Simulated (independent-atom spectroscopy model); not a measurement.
Data sheet for As₄Se₃ from an independent-atom model

Density 4.074 g/cm³ (from a DFT-relaxed cell); formula mass 537 g/mol; mass fractions As 55.9 %, Se 44.1 %.

**Neutron scattering length density.** Computed from tabulated neutron scattering lengths and cross sections; absorption goes as the wavelength, and magnetic scattering is left out.

Wavelength 1 Å.

```
Scattering length density                                : 2.30 × 10⁻⁶ Å⁻²
Critical q                                               : 0.0107 Å⁻¹
Absorption coefficient                                   : 0.135 cm⁻¹
Incoherent coefficient                                   : 0.00549 cm⁻¹
N × coherent cross section (no crystal structure)        : 0.209 cm⁻¹
1/e length, absorption and incoherent                    : 71.2 mm
X-ray scattering length density at Cu Kα (rₑNΣf₁, Henke) : 29.4 × 10⁻⁶ Å⁻²
```

**Ion backscattering.** Simulated ion backscattering from a thin film (Rutherford cross sections with L'Ecuyer screening, mean atomic weights, no energy loss or resonances); ideal resolution, and atoms about as light as the ion give no peak.

Conditions: 0.2 MeV ¹H ions, scattering angle 170°.

| energy (keV) | assignment | relative intensity | kinematic factor | cross section (b/sr) |
| --- | --- | --- | --- | --- |
| 189.6 | As | 100.0 | 0.9480 | 34.9 |
| 190.1 | Se | 79.5 | 0.9506 | 37.0 |
